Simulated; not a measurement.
CrGeN$_{4}$Si:
```yaml
crystal:
  lattice:
    - [2.90169, 0.00000, 0.00000]
    - [-1.45085, 2.51294, 0.00000]
    - [0.00000, 0.00000, 41.00000]
  atoms:
    - { symbol: N, position: [0.66667, 0.33333, 0.41336] }
    - { symbol: Si, position: [0.00000, 0.00000, 0.42589] }
    - { symbol: N, position: [0.00000, 0.00000, 0.46861] }
    - { symbol: Cr, position: [0.33333, 0.66667, 0.49633] }
    - { symbol: N, position: [0.00000, 0.00000, 0.52398] }
    - { symbol: Ge, position: [0.00000, 0.00000, 0.56971] }
    - { symbol: N, position: [0.66667, 0.33333, 0.58664] }
```
Free-standing layer in the xy plane with vacuum along z and no interaction between images.

Relaxed with PBE.

**Question.** All from PBE in a plane-wave PAW code, unless another level is named. Give the ionisation potential (Kohn–Sham).

**Answer.** 5.94 from the upper, 5.24 eV from the lower vacuum level.

**Question.** And the hole effective mass, in the valley at Γ?

**Answer.** 4.3 mₑ.

**Question.** Next, the electron effective mass, in the valley at K?

**Answer.** 0.82 mₑ.

Space group P3m1 (Janus MA2Z4-type). The layer was typed in or built on a layer type; whether it exists free-standing was not checked. The cell was relaxed with PBE under the symmetry of its start; whether a distortion lowers the energy is not shown. The workflow began spin-polarised and lost its moments. The cell computed holds one magnetic atom, so no antiferromagnetic order was within reach. Scalar-relativistic: spin–orbit coupling is off unless named, which matters more the heavier the elements.

Potentials: the later of the program's two PAW sets.

Edges and masses are those of Kohn–Sham bands, whose gap is no quasiparticle gap.
